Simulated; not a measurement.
TaP:
```cif
data_P2Ta2
_chemical_formula_sum 'Ta2 P2'
_space_group_name_H-M_alt 'P 1'
_space_group_IT_number 1
_cell_length_a 6.06743
_cell_length_b 6.06743
_cell_length_c 6.06743
_cell_angle_alpha 148.525
_cell_angle_beta 148.525
_cell_angle_gamma 45.110
loop_
_space_group_symop_operation_xyz
  'x, y, z'
loop_
_atom_site_label
_atom_site_type_symbol
_atom_site_fract_x
_atom_site_fract_y
_atom_site_fract_z
_atom_site_occupancy
Ta1 Ta 0.99933 0.49933 0.50000 1
Ta2 Ta 0.24933 0.24933 0.00000 1
P1 P 0.41667 0.91667 0.50000 1
P2 P 0.66667 0.66667 0.00000 1
```

Relaxed with DFT-LDA with PAW potentials. Indices refer to the conventional cell of I4_1md, a = b = 3.291 Å, c = 11.207 Å, α = β = γ = 90.00°.

### Question
Simulate the powder diffraction pattern (Co Kα, λ = 1.79026 Å; lines above 1 %) up to 2θ = 90°.

### Answer
Simulated powder pattern, Co Kα, λ = 1.79026 Å (kinematic, ideal powder, no thermal factors, no anomalous dispersion; the 30 strongest lines at most, above 1 %, up to 2θ = 90°):

```csv
2θ (°),d (Å),I/Imax (%),hkl
32.93,3.158,88,(101)
37.27,2.802,38,(004)
42.50,2.470,64,(103)
49.22,2.149,100,(112)
57.79,1.853,35,(105)
65.90,1.646,25,(200)
75.67,1.459,19,(211)
75.83,1.457,18,(116)
76.89,1.440,16,(107)
78.22,1.419,20,(204)
79.43,1.401,4.9,(008)
81.63,1.369,22,(213)
```

The workflow started from a Materials Project entry (that database holds measured and hypothetical structures alike); the Crystallography Open Database copy checked does not list it. COD files the formula under space group No. 141. Its standing as an ambient phase is unchecked. The LDA relaxation kept the symmetry of its start; its stability against distortions is not shown here. The run is not spin-polarised. Spin–orbit coupling is left out wherever it is not named.

Potentials: the earlier of the program's two PAW sets. The files were generated under PBE; for other functionals the program regenerates the frozen cores, and for LDA and PBEsol the local potential too.
